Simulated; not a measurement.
With the unnamed program at the PBEsol level (PAW), NbO₂ in the rutile structure (P4_2/mnm) relaxes to a = 4.926 Å, c = 2.881 Å. Nb has 6 nearest neighbours from 2.01 Å (octahedral). Its formation energy from the elements is -2.55 eV/atom, with no fitted shifts.

Electronic character: metallic (no gap). Gap from PBEsol with spin–orbit coupling: none (metallic).

The bulk modulus is 250 GPa. Bader charges are Nb +2.38, O -1.19 e.

Its axis ratio c/a = 0.58 departs by over 6 % from that of the usual cell of this phase: another minimum, or an error of the functional. The cell was relaxed with PBEsol under the symmetry of its start; whether a distortion lowers the energy is not shown. The run is not spin-polarised. The references are the lowest solids computed at this level, not always the standard phases (solids in place of the gases). Spin–orbit coupling is left out wherever it is not named.

Potentials: the later of the program's two PAW sets.
